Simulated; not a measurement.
(CH3)3SiOH on a (111) slab of Al (Fm-3m (No. 225)), 3 planes, outer planes Al (top) and Al (bottom), 1 a cell of 61.8 Å², relaxed and still whole (its atoms last):

```xyz
42
Lattice="8.4486 0.0000 0.0000 -4.2243 7.3167 0.0000 0.0000 0.0000 26.3000" Properties=species:S:1:pos:R:3 pbc="T T T"
Al    1.4081    0.8130    8.0000
Al    0.0000    3.2519    8.0000
Al   -1.4081    5.6908    8.0000
Al    4.2243    0.8130    8.0000
Al    2.8162    3.2519    8.0000
Al    1.4081    5.6908    8.0000
Al    7.0405    0.8130    8.0000
Al    5.6324    3.2519    8.0000
Al    4.2243    5.6908    8.0000
Al    2.8065    1.6281   10.3698
Al    1.4051    4.0554   10.3700
Al    0.0101    6.5096   10.3825
Al    5.6315    1.6050   10.3824
Al    4.2153    4.0598   10.3650
Al    2.7976    6.5135   10.3825
Al    0.0089    1.6311   10.3942
Al   -1.4097    4.0567   10.3719
Al   -2.8242    6.5065   10.3718
Al    4.2134    2.4315   12.7131
Al    2.8042    4.8724   12.7135
Al    5.6154   -0.0097   12.7725
Al   -1.4166    2.4374   12.7295
Al   -2.8287    4.8708   12.7301
Al   -0.0056   -0.0061   12.7294
Al    1.4384    2.4563   12.9921
Al   -0.0129    4.8645   12.7251
Al    2.7981   -0.0043   12.7252
C     0.5555    3.7367   17.4770
Si    1.8253    2.6777   16.6006
C     3.4177    3.5882   16.2895
C     2.0943    1.0463   17.4771
O     1.1709    2.3035   15.0614
H     0.8976    4.0201   18.4832
H    -0.4018    3.2072   17.5856
H     0.3680    4.6568   16.9057
H     4.1294    2.9741   15.7186
H     3.8891    3.8584   17.2463
H     3.2497    4.5125   15.7175
H     2.7922    0.4180   16.9058
H     2.5122    1.1975   18.4833
H     1.1525    0.4897   17.5859
H     0.3183    1.8170   15.0617
```

The calculation used DFT PBE+D3(BJ), scalar-relativistic, plane waves, PAW. Settings: cutoff 420 eV, Γ-centred mesh 3×3×1 on the computed 42-atom cell, Gaussian smearing of 0.10 eV; no spin polarisation. The cell repeats along c with a dipole correction in the vacuum.

It binds with 0.61 eV a molecule against the clean slab and the free molecule (no zero-point or thermal terms); its shortest contact is O–Al 2.09 Å. Take first-order desorption with no barrier to adsorption, no reaction on the face and an assumed prefactor of 10^13 s⁻¹.

**Question.** How long does a molecule stay at 400 K?

**Answer.** τ = ν⁻¹·exp(E/k_BT) with k_BT = 0.0345 eV: E/k_BT = 17.7, so τ ≈ 5×10^-6 s. At about one hit a site a second (10⁻⁶ mbar) the coverage is near τ × 1 s⁻¹, so a layer needs roughly 2×10^-1 mbar.

**Question.** Where does its peak lie in a desorption experiment heated at 1 K/s?

**Answer.** The peak obeys E/(k_B·T_p²) = (ν/β)·exp(−E/k_BT_p). Solving gives T_p ≈ 222 K (E/k_BT_p = 31.9). An error of 0.1 eV in E moves it by about 36 K, and larger molecules have larger prefactors, which lowers it.

**Question.** Is this physisorption or chemisorption?

**Answer.** The tightest contact, O–Al 2.09 Å, is 1.12 times the sum of covalent radii, and deformation and lateral interaction add up to +0.10 eV. This is chemisorption.

The molecule may also break up before it leaves, which wasn't tried.

Spin polarisation was left out, and a magnetic state may lie lower.

Wall time of the runs, where recorded: PBE+D3(BJ) cell relaxation, 2.6 s on 2 threads; PBE+D3(BJ) single point (3 runs, 15 to 42 atoms), 9.5 to 26 s each on 4 threads; PBE+D3(BJ) relaxation (4 runs, 15 to 42 atoms), 14 s to 7.3 min each on 4 threads. They ran on various Arm Neoverse and Intel Xeon processors. Launch command of the longest: `dft run input.yaml --threads 4 --pin off --max-ram 10240MiB --backend cpu --events-out ev --progress --plain --runs-dir out`. Each time covers all that its run computed. The hosts were shared, so the times are rough. The program was a development build.
